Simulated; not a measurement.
Hf2SiB2:
```cif
data_B2Hf2Si
_chemical_formula_sum 'Hf2 Si1 B2'
_space_group_name_H-M_alt 'P-6m2'
_space_group_IT_number 187
_space_group_name_Hall 'P -6 2'
_cell_length_a 3.14499
_cell_length_b 3.14499
_cell_length_c 7.67033
_cell_angle_alpha 90.000
_cell_angle_beta 90.000
_cell_angle_gamma 120.000
loop_
_atom_site_label
_atom_site_type_symbol
_atom_site_symmetry_multiplicity
_atom_site_Wyckoff_symbol
_atom_site_fract_x
_atom_site_fract_y
_atom_site_fract_z
_atom_site_occupancy
Hf1 Hf 2 h 0.33333 0.66667 0.27867 1
Si1 Si 1 a 0.00000 0.00000 0.00000 1
B1 B 1 b 0.00000 0.00000 0.50000 1
B2 B 1 f 0.66667 0.33333 0.50000 1
```

Relaxed at zero pressure with DFT-r²SCAN with PAW potentials.

Question: The volume is raised by 9 % and shape and atoms relax at that volume. What pressure results, and how do the axes share the change?

Answer: -13.5 GPa; a 3.0 %, b 3.0 %, c 2.8 %; the energy rises by 54 meV/atom.

Question: Give the new structure.

Answer: 
Space group P-6m2 (No. 187); a = b = 3.238 Å, c = 7.885 Å, α = β = 90.00°, γ = 120.00°

```csv
atom,site,symmetry,x,y,z
Hf,2h,3m.,0.3333,0.6667,0.2818
Si,1a,-6m2,0.0000,0.0000,0.0000
B,1b,-6m2,0.0000,0.0000,0.5000
B,1f,-6m2,0.6667,0.3333,0.5000
```

The phase is kept; no other phase was compared at this pressure.

The start of the workflow was typed in or built on a structure type; neither database checked (COD, Materials Project) lists it. Its standing as an ambient phase is unchecked. The r²SCAN relaxation kept the symmetry of its start; its stability against distortions is not shown here. The run is not spin-polarised. Scalar-relativistic: spin–orbit coupling is off unless named, which matters more the heavier the elements.

Potentials: the earlier of the program's two PAW sets. The files were generated under PBE; for other functionals the program regenerates the frozen cores, and for LDA and PBEsol the local potential too.
